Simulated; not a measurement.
A run. Input:

Input:
```yaml
crystal:
  lattice:
    - [2.4044404718, 0.0, 0.0]
    - [-1.2022202359, 2.0823065305, 0.0]
    - [0.0, 0.0, 44.0]
  periodic: [true, true, false]
  atoms:
    - { symbol: C, position: [0.0, 0.0, 0.4235870974] }
    - { symbol: C, position: [0.3333333333, 0.6666666667, 0.4347614857] }
    - { symbol: C, position: [0.3333333333, 0.6666666667, 0.4704285957] }
    - { symbol: C, position: [0.0, 0.0, 0.4822699777] }
    - { symbol: C, position: [0.0, 0.0, 0.5177300223] }
    - { symbol: C, position: [0.3333333333, 0.6666666667, 0.5295714043] }
    - { symbol: C, position: [0.3333333333, 0.6666666667, 0.5652385143] }
    - { symbol: C, position: [0.0, 0.0, 0.5764129026] }
    - { symbol: H, position: [0.0, 0.0, 0.3985652222] }
    - { symbol: H, position: [0.0, 0.0, 0.6014347778] }
kpoints:
  mp_grid: { grid: [18, 18, 1] }
hamiltonian:
  xc: r2scan
  dispersion: d4
  pseudopotentials: { kind: paw }
scf:
  occupations: { method: gaussian, width: 0.005 }
relax:
  f_tol: 0.005
  max_steps: 150
output:
  eigenvalues: true
  stress: true
  write_potential: true
  volumetric_format: []
```

Output (shortened):

```
WARN output.stress: scf.convergence.dr2_threshold = 2.5e-8 eV (the default of a walk held to its f_tol) is looser than the 1e-9 eV advised for a printed stress …
Pseudopotential: C, paw, valence charge 4
Pseudopotential: H, paw, valence charge 1
Functional definition: r2SCAN
Crystal: 10 atoms, lattice volume = 220.298 Å³
Basis set: ecut = 500 eV, 5747 PW (Γ), exchange–correlation on 72×72×1296 points (64 copies of the dense FFT grid, shifted against one another)
Bands: 27, of which v1, the nominal top of the filled ones, is band 17 counted from 1 (16 counted from 0)
Symmetry: 12 space group operations
Space group: P-6m2 (ITA 187), of the structure as read, at distance tolerance 6.0e-5 Å
k-points: 37 of 324 (time reversal used)
SCF 1 converged in 7 iterations: F = -2044.738380 eV  dr2 = 4.31e-7
relax step   1: F+E_penalty+E_count = -2044.73837986 eV  Δ(F+E_penalty+E_count) = +0.000e0 eV  max|allowed force component| = 3.480e-1 eV/Å  Δτ_max = 0.0000 Å  (7 SCF iters, dr2 threshold 6.25e-7 eV, accepted)
Crystal: 10 atoms, lattice volume = 220.298 Å³
SCF 2 converged in 4 iterations: F = -2044.741840 eV  dr2 = 3.73e-6
relax step   2: F+E_penalty+E_count = -2044.74183976 eV  Δ(F+E_penalty+E_count) = -3.460e-3 eV  max|allowed force component| = 1.374e-1 eV/Å  Δτ_max = 0.0095 Å  (4 SCF iters, dr2 threshold 7.57e-6 eV, accepted)
Crystal: 10 atoms, lattice volume = 220.298 Å³
SCF 3 converged in 4 iterations: F = -2044.742423 eV  dr2 = 5.43e-7
relax step   3: F+E_penalty+E_count = -2044.74242306 eV  Δ(F+E_penalty+E_count) = -5.833e-4 eV  max|allowed force component| = 2.795e-2 eV/Å  Δτ_max = 0.0039 Å  (4 SCF iters, dr2 threshold 1.18e-6 eV, accepted)
Crystal: 10 atoms, lattice volume = 220.298 Å³
SCF 4 converged in 5 iterations: F = -2044.742449 eV  dr2 = 1.90e-9
relax step   4: F+E_penalty+E_count = -2044.74244922 eV  Δ(F+E_penalty+E_count) = -2.617e-5 eV  max|allowed force component| = 5.512e-3 eV/Å  Δτ_max = 0.0006 Å  (5 SCF iters, accepted)
Crystal: 10 atoms, lattice volume = 220.298 Å³
SCF 5 converged in 4 iterations: F = -2044.742451 eV  dr2 = 6.73e-9
relax step   5: F+E_penalty+E_count = -2044.74245111 eV  Δ(F+E_penalty+E_count) = -1.893e-6 eV  max|allowed force component| = 6.830e-4 eV/Å  Δτ_max = 0.0003 Å  (4 SCF iters, accepted)
Crystal: 10 atoms, lattice volume = 220.298 Å³
Mixer restart at iter 3: flushing history
SCF 6 converged in 4 iterations: F = -2044.742451 eV  dr2 = 1.16e-9
WARN: The output density's exchange-correlation potential varies sharply where the density is thin …
SCF converged after 4 iterations
Stability not checked: this state was not tested for a lower state beside it, because too few of the mixer's solves of this state at the end of the SCF gave a …
an eigenvalue changed by more than its tolerance at an iteration that met the thresholds in force, so the SCF went on 2 times, its first undamped step at …
Free energy (F): -2044.742451 eV
Harris-Foulkes:  -2044.742451 eV  (|F-HF|=1.26e-9)
Internal energy: -2044.742451 eV  (E = F + TS)
E sigma→0 (E₀):  -2044.742451 eV
Fermi energy:    -1.813138 eV
--- Per-component energies (eV) ---
  E_band       = -436.599117
  E_kinetic    = 789.824304
  E_local      = -169046.531751  (includes V_loc(G=0)·N_el)
  E_nonlocal   = 219.013401
  E_hartree    = 84096.600812
  E_xc         = -408.156561
  E_vxc        = -565.093300  (∫ρ·V_xc dr)
  E_paw        = -809.272955  (= ΣΔE_a)
  E_vpaw       = -57.020295  (= ΣTr[D̂ρ^β])
  E_aug_tail   = -0.000956  (compensation charges beyond the density's cutoff)
  E_vtau       = 30.016459  (kinetic-family band-sum trace: ∫τ·v_τ [+ j·A + Jᵃ·Aᵃ] dr)
  E_ewald      = 83114.633910
  E_disp       = -0.654465  (pairwise vdW)
  E_core_change = -0.198190  (= ΣΔE_core)
  E_smearing   =  0.000000  (= −TS)
  E_closure    =  0.000000  (closes the sum)
  Σ components = -2044.742451   (vs F -2044.742451, Δ=0.00e0)
--- Forces (eV/Å), atoms counted from 1 ---
  atom   1  C      0.00000000     0.00000000     0.00071090
  atom   2  C      0.00000000     0.00000000    -0.00006509
  atom   3  C      0.00000000     0.00000000    -0.00024739
  atom   4  C      0.00000000     0.00000000     0.00022413
  atom   5  C      0.00000000     0.00000000    -0.00022413
  atom   6  C      0.00000000     0.00000000     0.00024739
  atom   7  C      0.00000000     0.00000000     0.00006509
  atom   8  C      0.00000000     0.00000000    -0.00071090
  atom   9  H      0.00000000     0.00000000    -0.00046384
  atom  10  H      0.00000000     0.00000000     0.00046384
  max |Σ_I F_I| component: 1.80e-16 eV/Å
--- 2D stress c σ (N/m, compression-positive) ---
       54.371103       0.000000       0.000000
        0.000000      54.371103       0.000000
        0.000000       0.000000       0.000000
  P = ½ c Tr σ = 54.3711 N/m
--- Band table (eV; the first three rows and the last of 37) ---
  k-point 0: bands = ["-26.5138", "-25.5566", "-24.0575", "-22.2540", "-17.2126", "-14.8803", "-11.6674", "-8.1600", "-5.4540", "-5.4540", "-5.0808", "-4.7962", "-4.7962", "-3.8652", "-3.8652", "-2.9626", "-2.9626", "-0.6637 (-0.6638°)", "-0.3570 (-0.3579°)", …
  k-point 1: bands = ["-26.4268", "-25.4705", "-23.9730", "-22.1723", "-17.1296", "-14.8041", "-11.6044", "-8.1216", "-5.9011", "-5.6504", "-5.2310", "-5.0917", "-4.9869", "-4.2860", "-4.0490", "-3.3735", "-3.1425", "-0.5598 (-0.5599°)", "-0.2792 (-0.2800°)", …
  k-point 2: bands = ["-26.1663", "-25.2124", "-23.7198", "-21.9276", "-16.8826", "-14.5782", "-11.4204", "-8.0218", "-7.0824", "-6.3697", "-6.1615", "-5.4855", "-5.4089", "-5.1205", "-4.5323", "-4.4383", "-3.6162", "-0.2652 (-0.2652°)", "-0.0532 (-0.0536°)", …
  k-point 36: bands = ["-18.3283", "-18.3193", "-17.6934", "-17.2161", "-16.4114", "-15.7343", "-14.8347", "-14.6718", "-14.3520", "-13.9718", "-12.7386", "-11.5356", "-10.3393", "-9.7833", "-9.1469", "-8.3900", "-8.0478", "1.5038", "3.7567", "5.2474", …
  ° read free of the cell's end (the report's vacuum.weakly_bound_levels)
--- Relaxed structure (5 steps of the walk, 5 accepted, 0 SCFs on fresh bases) ---
  F+E_penalty+E_count = -2044.74245111 eV   max|allowed force component| = 6.830e-4 eV/Å
  cell:  # Å, volume = 220.2984 Å³
    - [2.4044404718194907, 0.0, 0.0]
    - [-1.2022202359097454, 2.0823065304831205, 0.0]
    - [0.0, 0.0, 44.0]
  atoms:
    - { symbol: C, position: [0.0, -2.0724163128942736e-17, 0.42342968731985337] }
    - { symbol: C, position: [0.3333333333333333, 0.6666666666666666, 0.43481022306274275] }
    - { symbol: C, position: [0.3333333333333333, 0.6666666666666666, 0.47035671411853297] }
    - { symbol: C, position: [0.0, -2.0724163128942736e-17, 0.48231579500666816] }
    - { symbol: C, position: [0.0, -2.0724163128942736e-17, 0.5176842049933319] }
    - { symbol: C, position: [0.3333333333333333, 0.6666666666666666, 0.5296432858814671] }
    - { symbol: C, position: [0.3333333333333333, 0.6666666666666666, 0.5651897769372574] }
    - { symbol: C, position: [0.0, -2.0724163128942736e-17, 0.5765703126801467] }
    - { symbol: H, position: [0.0, -2.0724163128942736e-17, 0.3983979082950636] }
    - { symbol: H, position: [0.0, -2.0724163128942736e-17, 0.6016020917049364] }
```

Cost: very roughly 3 core-minutes on shared cores.

This run is a variant of the relaxed cell: strain -4 % along x, -4 % along y, atoms relaxed.

The layer was typed in or built on a layer type; whether it exists free-standing was not checked. The strained cell keeps its size and symmetry.

Potentials: the later of the program's two PAW sets.

The program is a plane-wave DFT code.
